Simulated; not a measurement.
CdGeAs2 (chalcopyrite)

Space group I-42d (No. 122); a = 5.9812 Å, b = 5.9812 Å, c = 11.2983 Å, α = 90.00°, β = 90.00°, γ = 90.00°

```tsv
atom	site	symmetry	x	y	z
Cd	4a	-4..	0.0000	0.0000	0.0000
Ge	4b	-4..	0.0000	0.0000	0.5000
As	8d	.2.	0.2500	0.2213	0.3750
```
(The calculation used a cell of 8 atoms; values per cell refer to that cell.)

This relaxed cell (volume V₀) is scaled evenly in all directions, its shape held. The atoms relax within the cell's symmetry.

These are r2SCAN (plane waves to 500 eV, PAW, scalar-relativistic) values and carry that method's errors. k mesh 8×8×8 (Γ-centred), Fermi-Dirac smearing 0.05 eV. Energies are smeared free energies. With the shape held, the modulus is that of even scaling; a crystal free to change shape is softer. CdGeAs2 was relaxed with its symmetry unable to fall. Relaxed CdGeAs2 has the space group of a phase filed in the COD or a table of measured cells, and wasn't matched to it further. ΔE is measured from the relaxed starting cell.

```csv
V (Å³/atom),ΔE (meV/atom)
23.747,19.6
24.050,12.3
24.353,6.7
24.656,2.9
24.959,0.7
25.262,0.0
25.565,0.7
25.869,2.6
26.172,5.8
26.475,10.2
26.778,15.5
```

**Question.** What bulk modulus at fixed cell shape B₀ follows from a third-order Birch-Murnaghan fit?

**Answer.** 61.3 GPa.

**Question.** What is the fitted pressure derivative B₀′?

**Answer.** 4.7.

(A scan under strain: stresses follow from slopes of the energy per volume, elastic moduli from its curvatures.)
